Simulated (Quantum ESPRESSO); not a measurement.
Field gradients of Cs$_{2}$NaLaBr$_{6}$ from PBE PAW (JTH datasets; density from pw.x of a modified build of Quantum ESPRESSO, gradients reconstructed from it by a script), 30 Ha, k-mesh 4×4×4 through Γ:

```
CELL_PARAMETERS angstrom
      0.00000     5.87137     5.87137
      5.87137     0.00000     5.87137
      5.87137     5.87137     0.00000
ATOMIC_POSITIONS crystal
  Cs 0.75000 0.75000 0.75000
  Cs 0.25000 0.25000 0.25000
  Na 0.00000 0.00000 0.00000
  La 0.50000 0.50000 0.50000
  Br 0.25035 0.74965 0.74965
  Br 0.74965 0.25035 0.25035
  Br 0.74965 0.25035 0.74965
  Br 0.25035 0.74965 0.25035
  Br 0.74965 0.74965 0.25035
  Br 0.25035 0.25035 0.74965
```
The geometry is a computed Materials Project entry, not a measured one. It is Cs2NaLaBr6 in Fm-3m; whether this form has been observed was not checked. Stability against distortions was not tested. The run has no spin polarisation.

Vzz is the sum of three terms, each taken along its main axis: the smooth valence density, the ions (nucleus and frozen core) with the augmentation charges of all other spheres, and the all-electron minus smooth density in the atom's own sphere. The split hangs on the datasets.  Cores are frozen. Against all-electron runs on small test molecules, this scheme's |Vzz| missed by −5 % on Br.

| site | smooth valence density | ions and other spheres | own sphere | Vzz (a.u.) |
|---|---|---|---|---|
| Br (atoms 5, 6, 7, 8, 9, 10) | -0.178 | 0.193 | ___ | ___ |

Task: What belongs in the gaps?

Result: 
- Br (atoms 5, 6, 7, 8, 9, 10), own sphere: 0.591
- Br (atoms 5, 6, 7, 8, 9, 10), Vzz (a.u.): 0.606
